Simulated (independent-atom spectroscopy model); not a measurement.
# ZrGe: X-ray fluorescence

Material: ZrGe, density 7.235 g/cm³ (from a DFT-relaxed cell). Simulated primary fluorescence of a thick homogeneous sample (Sherman equation, xraylib cascade cross sections); no secondary enhancement or detector response. Only a fixed set of main lines is modelled (Kα, Kβ; from Sc Lℓ, Lη, Lα, Lβ1-4,6,15, Lγ1-3; from Gd Mα and Mβ, which are rough), and Siegbahn partners within 80 eV are merged at their weighted mean. Lines under 1 keV or 0.3 % are left out.

Conditions: 12 keV photons, incidence 60°, take-off 40° from the surface.

```
energy (keV)  assignment  relative intensity  depth (μm)
       9.876    Ge Kα1,2               100.0         6.7
      10.980    Ge Kβ1,3                16.2         7.6
      11.101      Ge Kβ2                0.36         7.7
```

The depth is the 1/e sampling depth of each line in this geometry.

No peak is listed for Zr: its lines are not excited, lie outside the range or fall under the cut.
